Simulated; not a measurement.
How well does Z_eff foretell volume per atom?

The table holds Z_eff and volume per atom of 7 crystals, one entry left out.

Where the numbers come from: Z_eff: fourth root of the mean Z⁴ of the formula; volume per atom: r²SCAN, relaxed cell. The D4 dispersion term is added in values of the rows SnSe2, MoS2, MoSe2, SnS2.

Runs started from generated or typed cells of the structure named: SnSe2; MoS2; CdTe; MoSe2; SnS2. No claim is made that these are known or stable phases: Cd2SeS (P3m1, hP4). Spin–orbit coupling is left out unless named.

| crystal | Z_eff | V (Å³/atom) |
|---|---|---|
| SnSe2 (CdI2 type) | 41.5 | 26.60 |
| AgI (wurtzite) | 50.3 | 35.58 |
| MoS2 (P6₃/mmc) | 32.2 | 18.16 |
| CdTe (zinc blende) | 50.1 | 35.25 |
| MoSe2 (P6₃/mmc) | 37.3 | 20.80 |
| SnS2 (CdI2 type) | 38.2 | ? |
| Cd2SeS (P3m1, hP4) | 41.6 | 27.09 |

**Question.** Use the 6 complete rows to fit a straight line of ln(volume per atom) on ln(Z_eff), then estimate volume per atom for SnS2.

**Answer.** Logarithms (x, y): SnSe2 (3.726, 3.281); AgI (3.918, 3.572); MoS2 (3.472, 2.899); CdTe (3.914, 3.562); MoSe2 (3.619, 3.035); Cd2SeS (P3m1, hP4) (3.728, 3.299). Means: x̄ = 3.73, ȳ = 3.275. Sums of products about the means: Sxx = 0.1481, Sxy = 0.2322. Slope k = 0.2322/0.1481 = 1.57; intercept c = 3.275 − (1.57) × 3.73 = −2.581; r² = 0.98. For SnS2, x = 3.643, so y = −2.581 + (1.57) × 3.643 = 3.139 and volume per atom = e^(3.139) = 23.08 Å³/atom.

The calculation gives 23.27 Å³/atom, 1 % above the estimate. The fitted rows scatter by 4 % (standard error of the fit), so this miss is within the scatter, in the logarithm; the row farthest from the line is MoSe2. The usual reason for the trend: heavy ions are large, which takes back part of the gain in stopping. The line is a summary of these rows, no law.

Where several phases of a formula are at hand, those over 0.1 eV/atom above the lowest were not drawn (by r²SCAN where it compared them, else by the largest value; a layered or molecular lowest phase counts only with a dispersion term); other phases could lie lower still. The rows are a sample with a lean to familiar crystals, kept because the fitted rows follow a line with r² over 0.75 in the expected sense, which many samples do not; the withheld row is never an end of the range. Limits of the draw: gap of 1.2 to 4 eV, Z_eff over 30, shift under 0.8 eV; no phases known only at other temperatures or pressures; no unfamiliar magnets, and cubic perovskites only if shown or known to be stable. As a rule kept out of such tables: 4f compounds, open-shell compounds run without a Hubbard term, cells found unstable in the tests at hand, cells close to a higher symmetry, and runs set to a pressure or over 12 % in volume from the crystal's fullest run.
